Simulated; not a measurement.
hypothetical Au (diamond)

```yaml
crystal:
  lattice:
    - [0.00000, 6.02503, 6.02503]
    - [3.01252, 0.00000, 3.01252]
    - [3.01252, 3.01252, 0.00000]
  atoms:
    - { symbol: Au, position: [0.37500, 0.75000, 0.75000] }
    - { symbol: Au, position: [0.87500, 0.75000, 0.75000] }
    - { symbol: Au, position: [0.25000, 0.50000, 0.50000] }
    - { symbol: Au, position: [0.75000, 0.50000, 0.50000] }
```

A phonon eigenvector at L = (0.5, 0.0, 0.0) is frozen into this cell: atom i moves by Q times the vector below, so Q is the largest atomic displacement, in Å. The cell is held. It is one choice among 2 degenerate patterns. (q is in reciprocal vectors of the primitive cell; the cell shown is doubled to hold the pattern.)

| atom | x | y | z |
|---|---|---|---|
| Au1 | -0.285 | 0.520 | -0.805 |
| Au2 | 0.285 | -0.520 | 0.805 |
| Au3 | -0.285 | 0.520 | -0.805 |
| Au4 | 0.285 | -0.520 | 0.805 |

These are PBEsol (plane waves to 420 eV, PAW, scalar-relativistic) values and carry that method's errors. k mesh 13×13×13 (Γ-centred), Fermi-Dirac smearing 0.05 eV. Energies are smeared free energies. With partly filled bands, energies and forces of such displacements shift with the k mesh and the smearing. Au was placed on the diamond prototype; in this space group it isn't among the measured cells at hand, so it is a hypothetical phase, unless it forms under other conditions; the measured ambient cells at hand have space group No. 225. Au was relaxed with its symmetry unable to fall. Spin-orbit coupling is left out, though Au is heavy. The zero of ΔE is the undisplaced structure.

Successive frames, forces in eV/Å:

```
frame         ΔE (eV/cell)                F on Au1                F on Au2                 F on Au3                 F on Au4
------------  ------------  ----------------------  ----------------------  -----------------------  -----------------------
Q = -0.550 Å        -0.084  (-0.395, 0.422, 0.337)  (-0.381, 0.380, 0.464)  (0.381, -0.380, -0.464)  (0.395, -0.422, -0.337)
Q = -0.440 Å        -0.097  (-0.312, 0.316, 0.327)  (-0.330, 0.338, 0.329)  (0.330, -0.338, -0.329)  (0.312, -0.316, -0.327)
Q = -0.330 Å        -0.080  (-0.201, 0.188, 0.273)  (-0.245, 0.262, 0.176)  (0.245, -0.262, -0.176)  (0.201, -0.188, -0.273)
Q = -0.220 Å        -0.046  (-0.092, 0.072, 0.182)  (-0.141, 0.161, 0.049)  (0.141, -0.161, -0.049)  (0.092, -0.072, -0.182)
```

Q: What are the energy and the forces in the next frame, Q = -0.110 Å?

A: ΔE (eV/cell) = -0.013.

| atom | Fx | Fy | Fz |
|---|---|---|---|
| Au1 | -0.016 | 0.003 | 0.078 |
| Au2 | -0.049 | 0.062 | -0.014 |
| Au3 | 0.049 | -0.062 | 0.014 |
| Au4 | 0.016 | -0.003 | -0.078 |

(A displaced cell: forces are minus the slopes of the energy, force constants its curvatures, and phonons follow from these.)
